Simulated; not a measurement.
Vacancy hop by nudged elastic band: Sc$_{6}$Te$_{2}$Rh

The input file (plane waves):

```yaml
crystal:
  lattice:
    - [3.89183509, 6.7408561, 0.0]
    - [-3.891837, 6.74085721, 0.0]
    - [0.0, 0.0, 7.741114]
  atoms:
    - { symbol: Sc, position: [0.24631399, 0.75514128, -3.83e-05] }
    - { symbol: Sc, position: [0.75699062, 0.00434601, -0.00083464] }
    - { symbol: Sc, position: [0.6084714, 0.39124967, 0.24855323] }
    - { symbol: Sc, position: [0.39289512, -0.00102656, 0.24722963] }
    - { symbol: Sc, position: [0.00324365, 0.60685979, 0.25148841] }
    - { symbol: Rh, position: [0.00652512, -0.00389708, 0.24797316] }
    - { symbol: Te, position: [0.33233139, 0.33234363, -0.0012602] }
    - { symbol: Te, position: [0.66610153, 0.66660747, -0.00346807] }
    - { symbol: Sc, position: [0.24135592, 0.75752496, 0.50030121] }
    - { symbol: Sc, position: [0.758957, 0.00236698, 0.50391697] }
    - { symbol: Sc, position: [-0.00064975, 0.24383572, 0.49796973] }
    - { symbol: Sc, position: [0.60509038, 0.39036365, 0.74988814] }
    - { symbol: Sc, position: [0.39230911, -8.58e-05, 0.75274174] }
    - { symbol: Sc, position: [-0.00079561, 0.60613268, 0.75585222] }
    - { symbol: Rh, position: [0.00560588, -0.00189659, 0.74683832] }
    - { symbol: Te, position: [0.32943896, 0.33699972, 0.49656487] }
    - { symbol: Te, position: [0.67070442, 0.66157707, 0.50400426] }
kpoints:
  mp_grid: { grid: [2, 2, 2] }
magnetization:
  spin_polarized: false
scf:
  occupations: { method: cold, width: 0.15 }
hamiltonian:
  pseudopotentials: { kind: paw }
  xc: pbe
basis:
  ecutwfc: 420
neb:
  images: 5
  relax_end_points: true
  climbing: true
  f_tol: 0.05
  max_iterations: 40
  order_check: false
  final_atoms:
    - { symbol: Sc, position: [0.24631399, 0.75514128, -3.83e-05] }
    - { symbol: Sc, position: [0.75699062, 0.00434601, -0.00083464] }
    - { symbol: Sc, position: [0.6084714, 0.39124967, 0.24855323] }
    - { symbol: Sc, position: [0.39289512, -0.00102656, 0.24722963] }
    - { symbol: Sc, position: [0.00324365, 0.60685979, 0.25148841] }
    - { symbol: Rh, position: [0.00652512, -0.00389708, 0.24797316] }
    - { symbol: Te, position: [0.33233139, 0.33234363, -0.0012602] }
    - { symbol: Te, position: [0.66610153, 0.66660747, -0.00346807] }
    - { symbol: Sc, position: [0.24135592, 0.75752496, 0.50030121] }
    - { symbol: Sc, position: [0.758957, 0.00236698, 0.50391697] }
    - { symbol: Sc, position: [-0.00064975, 0.24383572, 0.49796973] }
    - { symbol: Sc, position: [0.60509038, 0.39036365, 0.74988814] }
    - { symbol: Sc, position: [0.39230911, -8.58e-05, 0.75274174] }
    - { symbol: Sc, position: [-0.0031285, 0.2459564, 1.00118883] }
    - { symbol: Rh, position: [0.00560588, -0.00189659, 0.74683832] }
    - { symbol: Te, position: [0.32943896, 0.33699972, 0.49656487] }
    - { symbol: Te, position: [0.67070442, 0.66157707, 0.50400426] }
```

Launch command:

```bash
dft run input.yaml --threads 4 --pin off --max-ram 8192MiB --backend cpu --events-out ev --progress --plain --runs-dir out
```

Origin of the cell: a database entry, scaled a little.

The cell is 1×1×2 cells of Sc6Te2Rh with one Sc taken out; atom 14 (Sc) hops into the empty site, 3.39 Å away before the end points are relaxed. All atoms were shaken by about 0.02 Å first.

Output (shortened):

```
Warning: neb: disabling space-group detection — the band's intermediate images generally break the endpoint symmetry, so no spatial operation reduces the k-mesh or symmetrises the density, ex […]
Pseudopotentials: kind: paw
Pseudopotential: Sc, paw, valence charge 11, recommended cutoff 420 eV (normal), Sc.paw
Pseudopotential: Rh, paw, valence charge 17, recommended cutoff 420 eV (normal), Rh.paw
Pseudopotential: Te, paw, valence charge 16, recommended cutoff 420 eV (normal), Te.paw
Functional definition: PBE
  exchange = pbe_x(kappa = kappa, mu = beta*pi^2/3)
  correlation = pbe_c(beta = beta)
parallel-image band execution: 4 concurrent image workers
NEB image 0
Crystal: 17 atoms, lattice volume = 406.166 Å³
Basis set: ecut = 420 eV, 7831 PW (Γ), exchange–correlation on 108×108×108 points (8 copies of the dense FFT grid, shifted against one another)
[… 9 lines left out …]
Initial density: superposition of atomic densities (neutral atoms: chi_scale 0, normalization atom), corrected by the library's trained network
Functional: x = pbe(κ = 0.804, μ = 0.219515), c = pbe(β = 0.066725)
SCF iter   1: F=—  HF=-64231.890191 eV  Δρ=4.51e-3  dr2=1.10e-1
SCF iter   2: F=—  HF=-64231.885160 eV  S|Δr|=    0.00e0  Δρ=2.38e-3  dr2=3.39e-2  defer=2
SCF iter   3: F=—  HF=-64231.880869 eV  S|Δr|=    0.00e0  Δρ=6.93e-4  dr2=5.04e-3  defer=2
[… 3 lines left out …]
SCF iter   7: F=—  HF=-64231.880625 eV  S|Δr|=    0.00e0  Δρ=2.12e-5  dr2=4.35e-6  defer=2
SCF iter   8: F=—  HF=-64231.880626 eV  S|Δr|=    0.00e0  Δρ=8.21e-6  dr2=4.46e-7  defer=2
SCF iter   9: F=-64231.880626 eV  HF=-64231.880626 eV  S|Δr|=    0.00e0  Δρ=2.84e-6  dr2=6.40e-8
NEB iter   1: max|band force component| = 3.045e0 eV/Å  barrier→ = 1.9682 eV  barrier← = 2.4771 eV  Δτ_max = 0.2000 Å  (68 SCF iters)
NEB iter   2: max|band force component| = 5.836e-1 eV/Å  barrier→ = 0.8727 eV  barrier← = 1.3816 eV  Δτ_max = 0.1960 Å  (50 SCF iters)
NEB iter   3: max|band force component| = 1.833e-1 eV/Å  barrier→ = 0.7326 eV  barrier← = 1.2415 eV  CI = image 3  Δτ_max = 0.0772 Å  (44 SCF iters)
NEB iter   4: max|band force component| = 6.867e-2 eV/Å  barrier→ = 0.7118 eV  barrier← = 1.2207 eV  CI = image 3  Δτ_max = 0.0211 Å  (41 SCF iters)
NEB iter   5: max|band force component| = 2.165e-2 eV/Å  barrier→ = 0.7095 eV  barrier← = 1.2184 eV  CI = image 3  Δτ_max = 0.0000 Å  (35 SCF iters)
--- NEB band (7 images, 5 band iterations, 238 SCF iterations, 106 more in tests of the images' electronic states and relaxations of end points) ---
  forward barrier  = 0.709473 eV
  backward barrier = 1.218400 eV
  lagrangian_above_aufbau_ev (what the smearing adds, to first order; not taken off the barriers): saddle image -0.008830 eV, end points -0.003915 and +0.000634 eV
  climbing image's point = of an order that was not read
  energies are F+E_penalty+E_count in eV, relative to image 0
  image     s (Å)  Δ vs image 0  max|band force component| (eV/Å)
      0    0.0000      0.000000                                 —
      1    0.6460      0.134903                          1.651e-2
      2    1.2922      0.513913                          2.165e-2
  *   3    1.9383      0.709473                          1.445e-2
      4    2.5778      0.440257                          1.498e-2
      5    3.2173     -0.143398                          1.598e-2
      6    3.8568     -0.508927                                 —
```

The converged band:

```
image  path over all atoms (Å)  ΔF (eV)   Sc x     y  z (Å)
    0                     0.00    0.000  -2.33  4.04   5.88
    1                     0.65    0.135  -2.13  3.70   6.03
    2                     1.29    0.514  -1.87  3.25   6.31
    3                     1.94    0.709  -1.62  2.81   6.71
    4                     2.58    0.440  -1.39  2.42   7.15
    5                     3.22   -0.143  -1.15  2.00   7.52
    6                     3.86   -0.509  -0.95  1.64   7.87
```

Highest image (3), forces in eV/Å:

```xyz
17
Lattice="3.892 6.741 0.000 -3.892 6.741 0.000 0.000 0.000 7.741" Properties=species:S:1:pos:R:3:forces:R:3 pbc="T T T" image=3
Sc   -2.050    6.580   -0.198    0.005   -0.006    0.004
Sc    3.120    5.074   -0.195    0.002   -0.008    0.004
Sc    1.028    6.802    1.912    0.011    0.012   -0.004
Sc    1.385    2.510    1.907   -0.015    0.001    0.000
Sc   -2.396    4.163    1.925   -0.001   -0.001   -0.008
Rh    0.141   -0.227    1.914   -0.006    0.005    0.010
Te    0.213    4.639    0.085   -0.002   -0.010   -0.004
Te   -0.222    8.883    0.085    0.010   -0.003   -0.004
Sc   -2.083    6.739    4.018    0.000    0.004   -0.007
Sc    2.998    5.179    4.015   -0.003    0.002   -0.007
Sc   -0.906    1.578    3.795    0.001    0.002    0.004
Sc    0.884    6.741    5.754    0.006    0.009   -0.002
Sc    1.513    2.611    5.755   -0.010   -0.001   -0.004
Sc   -1.617    2.812    6.708   -0.002    0.003    0.020
Rh   -0.278    0.496    6.005   -0.002    0.001    0.001
Te   -0.007    4.495    3.883   -0.001   -0.009   -0.003
Te    0.011    9.000    3.882    0.007   -0.002   -0.002
```

Barrier of this path: 0.71 eV forwards, 1.22 eV backwards, after 5 band iterations.

Caveats: no moments, though an odd count or open d shells may carry them; no spin-orbit coupling, though heavy elements are present; the k mesh is coarse if the cell is a metal; a small cell with a neutral vacancy and no spin, whose shape can make like sites unlike; the cell is held at a rescaled volume, and strain moves barriers; the hop was drawn among near neighbours and need not be the easiest path; few images and a loose tolerance, and neither the top nor the ends were tested for their order.

Time: 2.9 min on 4 threads of AMD EPYC 9R45 96-Core Processor (Zen 5) (shared host), peak memory 3 GiB, from the program's own first density.
